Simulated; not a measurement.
How far is this La2HfO2 from the hull?

These are results of an electronic-structure code, DFT PBE, scalar-relativistic, plane waves, PAW, not measurements. Settings: cutoff 420 eV, Γ-centred meshes spaced at most about 0.3 Å⁻¹, and about 0.25 Å⁻¹ or finer for metals (2π included), Gaussian smearing. No spin polarisation.

Energies over the elements count from the elements' standard structures at the same level (O₂ as a molecule), with no fitted energy shifts.

All energies are static (0 K, no zero-point motion). Spin–orbit coupling, which can matter for Hf, is left out.

The competitors are the elements and 5 reference phases of this chemical system (from databases or known types: HfO2, La2Hf2O7, La2O3, LaO, LaO2), relaxed at the same level; other known phases may be missing.

The candidate was reached from: MgAl2Ge2 type (P-3m1).

```
La Hf O
1.0
     3.81829    0.00000    0.00000
    -1.90914    3.30674    0.00000
     0.00000    0.00000    9.60181
La Hf O
2 1 2
Cartesian
  1.9091 1.1022 3.1392
  0.0000 2.2045 6.4626
  0.0000 0.0000 0.0000
  1.9091 1.1022 5.7427
  0.0000 2.2045 3.8591
```

**Question.** Into what would it decompose?

**Answer.** Its formation energy is -1.775 eV/atom. The lowest competing mixture at this composition is this:

| phase | space group | source | share of atoms | ΔE_f (eV/atom) |
| --- | --- | --- | --- | --- |
| La | - | element | 0.1333 | 0.000 |
| Hf | - | element | 0.2000 | -0.0012 |
| La2O3 | Ia-3 (No. 206) | COD | 0.6667 | -3.419 |

The lowest database cell of Hf (-0.0012) lies slightly below the reference, hence the non-zero entry.

The mixture lies at -2.280 eV/atom, and the candidate lies 0.50 eV/atom above it. The candidate matches no cell in the subsets of the Crystallography Open Database and the Materials Project at hand. The margin is far too high for a likely synthesis.
